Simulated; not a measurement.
RhPb (CsCl type, Pm-3m) at seven volumes, plane-wave PAW PBEsol, scaled uniformly. One row is withheld.

```csv
V (Å³/atom),P (GPa)
16.698,16.54
17.249,9.87
17.799,4.44
18.350,0.00
18.900,?
19.451,-6.77
20.001,-9.34
```

**Question.** Fit the shown pressures and predict the withheld one.

**Answer.** Third-order Birch–Murnaghan: P = (3/2)B₀(x^(7/2) − x^(5/2))[1 + (3/4)(B′ − 4)(x − 1)] with x = (V₀/V)^(2/3). Least squares on the six rows gives V₀ = 18.345 Å³/atom, B₀ = 136.1 GPa, B′ = 5.41. At V = 18.900, x = 0.9803 and P = -3.74 GPa. The run itself gave -3.69 GPa.

A made-up cell: these elements were put on the sites of a structure type; neither database checked (COD, Materials Project) lists it. COD files the formula under space group No. 191. Whether it is the stable phase at ambient conditions was not checked. Symmetry was held in the PBEsol relaxation; whether a distortion lowers the energy is not shown. No spin polarisation was allowed. Spin–orbit coupling is left out wherever it is not named.

Potentials: the earlier of the program's two PAW sets. The files were generated under PBE; for other functionals the program regenerates the frozen cores, and for LDA and PBEsol the local potential too.
